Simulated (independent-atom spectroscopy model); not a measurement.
X-ray reflectivity of Ir / La / InP / GaAs

Model calculation of the specular X-ray reflectivity by Parratt recursion with Névot-Croce roughness and Henke factors; no beam divergence or background; θ is the grazing angle of incidence, not 2θ. Photon energy 6930.3 eV; layers from the top.

```tsv
layer	density (g/cm³)	thickness (nm)	roughness of its top (nm)
Ir	19.53	12.6	0.1
La	6.06	4.84	0.7
InP	4.28	38.4	0.96
GaAs	5.32	substrate	0.87
```

(θ (°), log₁₀ R): (0.070, -0.01), (0.090, -0.01), (0.110, -0.02), (0.130, -0.02), (0.150, -0.02), (0.170, -0.03), (0.190, -0.03), (0.210, -0.03), (0.230, -0.04), (0.250, -0.04), (0.270, -0.05), (0.290, -0.05), (0.310, -0.06), (0.330, -0.06), (0.350, -0.06), (0.370, -0.07), (0.390, -0.08), (0.410, -0.08), (0.430, -0.09), (0.450, -0.10), (0.470, -0.11), (0.490, -0.12), (0.510, -0.13), (0.530, -0.14), (0.550, -0.16), (0.570, -0.18), (0.590, -0.21), (0.610, -0.24), (0.630, -0.29), (0.650, -0.36), (0.670, -0.45), (0.690, -0.57), (0.710, -0.74), (0.730, -0.95), (0.750, -1.17), (0.770, -1.29), (0.790, -1.31), (0.810, -1.26), (0.830, -1.19), (0.850, -1.16), (0.870, -1.18), (0.890, -1.22), (0.910, -1.27), (0.930, -1.36), (0.950, -1.49), (0.970, -1.65), (0.990, -1.82), (1.010, -1.99), (1.030, -2.15), (1.050, -2.23), (1.070, -2.16), (1.090, -2.06), (1.110, -1.98), (1.130, -1.92), (1.150, -1.87), (1.170, -1.85), (1.190, -1.86), (1.210, -1.90), (1.230, -1.95), (1.250, -2.02)

The reflectivity stays below one half from 0.65° on. Away from its ends the grid shows 2 minima deeper than 0.02 in log₁₀ R, and log₁₀ R is -2.0 at 1.25°.
